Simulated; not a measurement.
CdF2:
```xyz
3
Lattice="0.0000 2.7407 2.7407 2.7407 0.0000 2.7407 2.7407 2.7407 0.0000" Properties=species:S:1:pos:R:3 pbc="T T T"
Cd     0.0000     0.0000     0.0000
F      1.3704     1.3704     1.3704
F      4.1111     4.1111     4.1111
```

Relaxed with PBE.

Give charges and volumes of the independent atoms from Bader basins, DFT-PBE with PAW potentials.



```
atom  Bader charge (e)  Bader volume (Å³)
----  ----------------  -----------------
Cd1              +1.48               14.5
F2               -0.74               13.3
```

Space group Fm-3m (fluorite). The PBE relaxation kept the symmetry of its start; phonons on a q-mesh show no instability.

Potentials: the later of the program's two PAW sets.
